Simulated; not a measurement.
MgTl:
```
MgTl
1.0
    3.69458     0.00000     0.00000
    0.00000     3.69458     0.00000
    0.00000     0.00000     3.69458
Mg Tl
1 1
Direct
  0.00000   0.00000   0.00000
  0.50000   0.50000   0.50000
```

Relaxed with PBE. Special points in fractions of this cell's reciprocal vectors: Γ (0.000, 0.000, 0.000); X (0.000, 0.500, 0.000); M (0.500, 0.500, 0.000); R (0.500, 0.500, 0.500).

List the band energies nearest the Fermi level at these points for DFT-PBE with spin–orbit coupling with PAW potentials.

In eV from the Fermi level; about four levels below and three above (degenerate sets whole), none deeper than 8.9 eV; points with the same levels are listed once.

| k | below | above |
|---|---|---|
| Γ | – | 1.60 1.60 2.79 2.79 2.79 2.79 |
| X | -7.05 -7.05 -4.64 -4.64 | 3.85 3.85 5.11 5.11 |
| M | -2.09 -2.09 -0.25 -0.25 | 6.62 6.62 7.99 7.99 |
| R | -3.60 -3.60 -0.97 -0.97 | 0.28 0.28 0.28 0.28 |

Space group Pm-3m (CsCl type). The first step of the workflow began from a Materials Project structure, measured or hypothetical; the Crystallography Open Database files this formula in space group No. 221, but the cells were not matched. Whether it is the stable phase at ambient conditions was not checked. The PBE relaxation kept the symmetry of its start; of distortions, only those at the zone centre were tested.

Potentials: the later of the program's two PAW sets.
